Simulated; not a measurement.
Interlayer sliding in a free bilayer taken from bulk MoS2 (2H-MoS2 type, space group P6_3/mmc): the upper half of the atoms below is shifted in the plane.

```
CELL_PARAMETERS angstrom
      3.14944     0.00000     0.00000
      1.57472     2.72750     0.00000
      0.00000     0.00000    24.17738
ATOMIC_POSITIONS crystal
  S  0.33333 0.33333 0.30980
  Mo 0.66667 0.66667 0.37467
  S  0.33333 0.33333 0.43948
  S  0.66667 0.66667 0.56052
  Mo 0.33333 0.33333 0.62533
  S  0.66667 0.66667 0.69020
```

In-plane vectors a = (3.149, 0.000) Å, b = (1.575, 2.727) Å, area 8.59 Å². The shift is s times the vector a + b (length 5.455 Å), so s = 1 restores the start. Atoms relax along the normal only. γ = [E(shift) − E(0)] / area.

All values below come from PBE-D3(BJ) (plane waves to 420 eV, PAW, scalar-relativistic). k mesh 12×12×1 (Γ-centred), Fermi-Dirac smearing 0.05 eV. Energies are extrapolated to zero smearing. Forces were relaxed to 0.02 eV/Å only, which leaves the soft interlayer gap uncertain by some hundredths of an Å. MoS2 is run without spin polarisation. MoS2 was relaxed with its symmetry unable to fall. The PAW data are the program's earlier set. γ is measured from zero shift.

```json
[
 {"s": "0.000", "γ (mJ/m²)": "0", "gap between the layers (Å)": "2.93"},
 {"s": "0.083", "γ (mJ/m²)": "23", "gap between the layers (Å)": "2.99"},
 {"s": "0.167", "γ (mJ/m²)": "(withheld)", "gap between the layers (Å)": "3.04"},
 {"s": "0.250", "γ (mJ/m²)": "(withheld)", "gap between the layers (Å)": "3.01"},
 {"s": "0.333", "γ (mJ/m²)": "35", "gap between the layers (Å)": "2.97"},
 {"s": "0.417", "γ (mJ/m²)": "(withheld)", "gap between the layers (Å)": "3.07"},
 {"s": "0.500", "γ (mJ/m²)": "113", "gap between the layers (Å)": "3.29"},
 {"s": "0.583", "γ (mJ/m²)": "(withheld)", "gap between the layers (Å)": "3.45"},
 {"s": "0.667", "γ (mJ/m²)": "162", "gap between the layers (Å)": "3.49"},
 {"s": "0.750", "γ (mJ/m²)": "(withheld)", "gap between the layers (Å)": "3.44"},
 {"s": "0.833", "γ (mJ/m²)": "(withheld)", "gap between the layers (Å)": "3.24"},
 {"s": "0.917", "γ (mJ/m²)": "37", "gap between the layers (Å)": "3.03"}
]
```

Problem. Complete the blanks.

Solution. 
- 0.167, γ (mJ/m²): 48
- 0.250, γ (mJ/m²): 47
- 0.417, γ (mJ/m²): 61
- 0.583, γ (mJ/m²): 150
- 0.750, γ (mJ/m²): 149
- 0.833, γ (mJ/m²): 106

(The slope of γ gives the shear force per area between the displaced halves; near zero shift its curvature is an elastic stiffness.)
